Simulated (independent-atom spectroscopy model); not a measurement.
# X-ray reflectivity of Pt / ZrN / SrTiO₃ / Si

Calculated: specular X-ray reflectivity by Parratt recursion with Névot-Croce roughness and Henke factors; no beam divergence or background; θ is the grazing angle of incidence, not 2θ. Photon energy 8047.8 eV; layers from the top.

```
 layer  density (g/cm³)  thickness (nm)  roughness of its top (nm)
    Pt            18.79            1.62                       0.47
   ZrN             6.46            4.57                       0.42
SrTiO₃             4.74            4.25                       0.71
    Si             2.33       substrate                       0.55
```

(θ (°), log₁₀ R): (0.100, -0.02), (0.150, -0.03), (0.200, -0.05), (0.250, -0.09), (0.300, -0.16), (0.350, -0.29), (0.400, -0.49), (0.450, -0.76), (0.500, -1.03), (0.550, -1.18), (0.600, -1.26), (0.650, -1.34), (0.700, -1.44), (0.750, -1.58), (0.800, -1.73), (0.850, -1.85), (0.900, -1.91), (0.950, -1.94), (1.000, -1.96), (1.050, -2.00), (1.100, -2.07), (1.150, -2.18), (1.200, -2.31), (1.250, -2.45), (1.300, -2.57), (1.350, -2.65), (1.400, -2.71), (1.450, -2.77), (1.500, -2.83), (1.550, -2.92), (1.600, -3.03), (1.650, -3.15), (1.700, -3.27), (1.750, -3.37), (1.800, -3.46), (1.850, -3.52), (1.900, -3.60), (1.950, -3.69), (2.000, -3.82), (2.050, -3.97)

The reflectivity stays below one half from 0.4° on. Away from its ends the grid shows no minima deeper than 0.02 in log₁₀ R, and log₁₀ R is -4.0 at 2.05°.
